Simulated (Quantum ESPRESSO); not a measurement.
```yaml
crystal:
  lattice:
    - [6.88837, 0.00000, 0.00000]
    - [0.00000, 11.80341, 0.00000]
    - [0.00000, 0.00000, 3.79931]
  atoms:
    - { symbol: Na, position: [0.08534, 0.68152, 0.50000] }
    - { symbol: Na, position: [0.91466, 0.31848, 0.50000] }
    - { symbol: Na, position: [0.58534, 0.81848, 0.50000] }
    - { symbol: Na, position: [0.41466, 0.18152, 0.50000] }
    - { symbol: Mg, position: [0.50000, 0.50000, 0.00000] }
    - { symbol: Mg, position: [0.00000, 0.00000, 0.00000] }
    - { symbol: Cl, position: [0.12010, 0.19657, 0.00000] }
    - { symbol: Cl, position: [0.87990, 0.80343, 0.00000] }
    - { symbol: Cl, position: [0.62010, 0.30343, 0.00000] }
    - { symbol: Cl, position: [0.37990, 0.69657, 0.00000] }
    - { symbol: Cl, position: [0.23785, 0.95633, 0.50000] }
    - { symbol: Cl, position: [0.76215, 0.04367, 0.50000] }
    - { symbol: Cl, position: [0.73785, 0.54367, 0.50000] }
    - { symbol: Cl, position: [0.26215, 0.45633, 0.50000] }
```
The geometry is a computed Materials Project entry, not a measured one. It is Na2MgCl4 in Pbam; whether this form has been observed was not checked. Stability against distortions was not tested.

A lattice sum over point charges, one formal value an element (Na +1, Mg +2, Cl -1), with no Sternheimer factor, costs far less than a self-consistent run. Taken along the main axis of each site's self-consistent tensor, it gives:

```json
[
 {"site": "Mg (atoms 5, 6)", "V along that axis, point charges (a.u.)": "-0.006"},
 {"site": "Cl1 (atoms 7, 8, 9, 10)", "V along that axis, point charges (a.u.)": "0.017"},
 {"site": "Cl2 (atoms 11, 12, 13, 14)", "V along that axis, point charges (a.u.)": "-0.021"}
]
```

Task: How do the values of a PBE PAW density (pw.x of a modified build of Quantum ESPRESSO, JTH datasets) with the all-electron reconstruction of Petrilli and co-workers compare?

Result: 
```tsv
site	Vzz, PAW (a.u.)	PAW over point charges
Mg	-0.094	15
Cl1	0.320	18
Cl2	-0.450	21
```
  Cores are frozen. Against all-electron runs on small test molecules, this scheme's |Vzz| missed by −3 to −9 % on Cl. Na, Mg had no test against all-electron runs. Where η passes 0.9 the sign of Vzz means little.
